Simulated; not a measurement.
An input:

Input:
```yaml
crystal:
  lattice:
    - [5.4047451212, 0.0, 0.0]
    - [0.0, 5.4047451212, 0.0]
    - [0.0, 0.0, 5.4047451212]
  atoms:
    - { symbol: Co, position: [0.4974590829, 0.5025409171, 0.0025409171] }
    - { symbol: Co, position: [0.0025409171, 0.4974590829, 0.5025409171] }
    - { symbol: Co, position: [0.9974590829, 0.9974590829, 0.9974590829] }
    - { symbol: Co, position: [0.5025409171, 0.0025409171, 0.4974590829] }
    - { symbol: P, position: [0.8853341713, 0.1146658287, 0.6146658287] }
    - { symbol: P, position: [0.6146658287, 0.8853341713, 0.1146658287] }
    - { symbol: P, position: [0.3853341713, 0.3853341713, 0.3853341713] }
    - { symbol: P, position: [0.1146658287, 0.6146658287, 0.8853341713] }
    - { symbol: S, position: [0.1150768153, 0.8849231847, 0.3849231847] }
    - { symbol: S, position: [0.3849231847, 0.1150768153, 0.8849231847] }
    - { symbol: S, position: [0.6150768153, 0.6150768153, 0.6150768153] }
    - { symbol: S, position: [0.8849231847, 0.3849231847, 0.1150768153] }
kpoints:
  mp_grid: { grid: [5, 5, 5] }
hamiltonian:
  xc: r2scan
  pseudopotentials: { kind: paw }
scf:
  occupations: { method: gaussian, width: 0.01 }
relax:
  f_tol: 0.01
  max_steps: 60
  cell: { stress_tol: 0.015 }
output: { eigenvalues: true }
```

Task: How many symmetry operations and irreducible k-points will the run report?

Result: 12 operations, 11 of 125 k-points.

Task: With a cutoff of 500 eV, how many plane waves at Γ?

Result: 3959.

It took about 2.3 core-minutes (a rough figure) on shared server cores.

Space group P2_13. The workflow started from a Materials Project entry (that database holds measured and hypothetical structures alike); the Crystallography Open Database copy checked does not list it. Whether it is the stable phase at ambient conditions was not checked. The cell was relaxed with r²SCAN under the symmetry of its start; whether a distortion lowers the energy is not shown. No spin polarisation was allowed.

Potentials: the later of the program's two PAW sets.

The program is a plane-wave DFT code.
